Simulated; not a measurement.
One crystal and one scan (energy against volume) at two levels, PBE (plane waves to 420 eV, PAW, scalar-relativistic) and PBEsol (plane waves to 420 eV, PAW, scalar-relativistic), each from its own relaxed cell and on its own mesh. The cell shown is that of PBE.

hypothetical SiC (space group P6_422)

```yaml
crystal:
  lattice:
    - [3.08499, 0.00000, 0.00000]
    - [-1.54249, 2.67168, 0.00000]
    - [0.00000, 0.00000, 7.06172]
  atoms:
    - { symbol: Si, position: [0.00000, 0.50000, 0.33333] }
    - { symbol: Si, position: [0.50000, 0.50000, 0.66667] }
    - { symbol: Si, position: [0.50000, 0.00000, 0.00000] }
    - { symbol: C, position: [0.00000, 0.50000, 0.83333] }
    - { symbol: C, position: [0.50000, 0.50000, 0.16667] }
    - { symbol: C, position: [0.50000, 0.00000, 0.50000] }
```

This relaxed cell (volume V₀) is scaled evenly in all directions, its shape held. Symmetry pins the atoms to their sites.

E stands for the smeared free energy. SiC was placed on the given prototype; in this space group it isn't among the measured cells at hand, so it is a hypothetical phase, unless it forms under other conditions; the measured ambient cells at hand have space group No. 186 or 216. SiC was relaxed with its symmetry unable to fall. The relaxation of SiC began in P3_121 and ended in this group. With the shape held, the modulus is that of even scaling; a crystal free to change shape is softer. Percentages come from the unrounded values. Both scans cover V/V₀ from 0.900 to 1.100.

Results of PBE:

| Quantity | Value |
|---|---|
| Lattice constant a (Å) | 3.085 |
| Lattice constant c (Å) | 7.062 |
| Relaxed volume (Å³/atom) | 9.70 |
| Pressure at the smallest volume (GPa) | 29.2 |
| Energy cost of the largest compression (meV/atom) | 80.9 |
| Energy cost of the largest expansion (meV/atom) | 57.5 |
| Bulk modulus at fixed cell shape B₀ (third-order Birch-Murnaghan fit) (GPa) | 223.5 |
| Pressure for 5 % compression (fit) (GPa) | 12.7 |

Question: Estimate the PBEsol values.

Answer: 
| quantity | PBEsol | PBE − PBEsol |
|---|---|---|
| Lattice constant a (Å) | 3.066 | +0.019 (+0.6 %) |
| Lattice constant c (Å) | 7.031 | +0.031 (+0.4 %) |
| Relaxed volume (Å³/atom) | 9.54 | +0.16 (+1.7 %) |
| Pressure at the smallest volume (GPa) | 30.5 | -1.3 (-4.4 %) |
| Energy cost of the largest compression (meV/atom) | 83.3 | -2.4 (-2.9 %) |
| Energy cost of the largest expansion (meV/atom) | 59.5 | -2.0 (-3.3 %) |
| Bulk modulus at fixed cell shape B₀ (third-order Birch-Murnaghan fit) (GPa) | 234.7 | -11.2 (-4.7 %) |
| Pressure for 5 % compression (fit) (GPa) | 13.3 | -0.6 (-5 %) |

PBE gives the higher value for: lattice constant a; lattice constant c; relaxed volume. PBE gives the lower value for: pressure at the smallest volume; energy cost of the largest compression; energy cost of the largest expansion; bulk modulus at fixed cell shape B₀; pressure for 5 % compression. Neither level is exact: the differences show how much the result hangs on the functional.

(A scan under strain: stresses follow from slopes of the energy per volume, elastic moduli from its curvatures.)
